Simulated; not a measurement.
Phonons of SnS (rock salt) at Γ, L = (0.5, 0.0, 0.0), X = (0.5, 0.5, 0.0).

SnS (rock salt)

```
CELL_PARAMETERS angstrom
      0.00000     2.84671     2.84671
      2.84671     0.00000     2.84671
      2.84671     2.84671     0.00000
ATOMIC_POSITIONS crystal
  Sn 0.50000 0.50000 0.50000
  S  0.00000 0.00000 0.00000
```

Calculation: LDA (plane waves to 420 eV, PAW, scalar-relativistic). DFPT wavenumbers on a 10×10×10 k mesh, in cm⁻¹; i marks imaginary ones, q is in fractions of the reciprocal vectors of the cell shown, and the three acoustic modes at Γ are left out. The non-analytic (LO-TO) term is not included, so polar modes at Γ have their transverse values. SnS was relaxed with its symmetry unable to fall. This is one of several known forms of SnS; the measured ambient cells at hand have space group No. 62.

| q | wavenumbers (cm⁻¹) |
|---|---|
| Γ | 53 (×3) |
| L = (0.5, 0.0, 0.0) | 74 (×2), 146, 205 (×2), 226 |
| X = (0.5, 0.5, 0.0) | 53, 55 (×2), 79 (×2), 109 |

The structure shows no imaginary mode at these points (lowest 53 cm⁻¹ at X = (0.5, 0.5, 0.0)); other wave vectors were not tested.

Highest mode: 226 cm⁻¹ at L = (0.5, 0.0, 0.0).
